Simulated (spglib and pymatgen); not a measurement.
```cif
data_O8Ti4
_chemical_formula_sum 'Ti4 O8'
_space_group_name_H-M_alt 'Pbcn'
_space_group_IT_number 60
_space_group_name_Hall '-P 2n 2ab'
_cell_length_a 4.54535
_cell_length_b 5.51962
_cell_length_c 4.90920
_cell_angle_alpha 90.000
_cell_angle_beta 90.000
_cell_angle_gamma 90.000
loop_
_atom_site_label
_atom_site_type_symbol
_atom_site_symmetry_multiplicity
_atom_site_Wyckoff_symbol
_atom_site_fract_x
_atom_site_fract_y
_atom_site_fract_z
_atom_site_occupancy
Ti1 Ti 4 c 0.00000 0.17299 0.75000 1
O1 O 8 d 0.22855 0.11828 0.41865 1
```

Task: Decompose the zone-centre vibrations into irreducible representations and say which are IR or Raman active.

Result: Point group mmm, 12 atoms in the primitive cell, 36 modes. Γ = 4Ag + 5B1g + 4B2g + 5B3g + 4Au + 5B1u + 4B2u + 5B3u. Acoustic: B1u + B2u + B3u. IR active: 4B1u + 3B2u + 4B3u. Raman active: 4Ag + 5B1g + 4B2g + 5B3g. Silent: 4Au. (Labels as in phonopy's character tables, standard setting.)

Task: State what symmetry allows for the dielectric, piezoelectric and elastic tensors.

Result: 
| Item | Result |
|---|---|
| Point group | mmm |
| Centre of inversion | yes |
| Chiral (Sohncke) group | no |
| Spontaneous polarisation | forbidden |
| Dielectric tensor | 3 independent; non-zero ε11, ε22, ε33 |
| Piezoelectric tensor | all zero |
| Elastic tensor | 9 independent; non-zero C11, C12, C13, C22, C23, C33, C44, C55, C66 |

(Cartesian frame: a along x, b in the xy plane; Voigt indices.)

Structure: Materials Project mp-1439, relaxed with DFT. (spglib and pymatgen; tolerance 0.01 Å.)
